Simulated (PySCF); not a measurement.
## What different calculations give for CH5N2+ (SMILES NC=[NH2+])

```csv
quantity,value,level,conditions
highest occupied level,-15.79 eV,"CAM-B3LYP/def2-TZVPD, PySCF",[1]
highest occupied level,-15.74 eV,"CAM-B3LYP/def2-TZVPD, PySCF",[2]
highest occupied level,-13.01 eV,"PBE/def2-TZVPD, PySCF",[2]
highest occupied level,-13.05 eV,"PBE/def2-TZVPD, PySCF",[1]
orbital gap,10.60 eV,"CAM-B3LYP/def2-TZVPD, PySCF",[2]
orbital gap,10.72 eV,"CAM-B3LYP/def2-TZVPD, PySCF",[1]
orbital gap,5.72 eV,"PBE/def2-TZVPD, PySCF",[1]
orbital gap,5.60 eV,"PBE/def2-TZVPD, PySCF",[2]
```

[1] gas phase, geometry PBE0-D3(BJ)/def2-TZVP. [2] gas phase, geometry PBE-D3(BJ)/def2-TZVP.

Levels differ between rows, so values are not all on one footing.
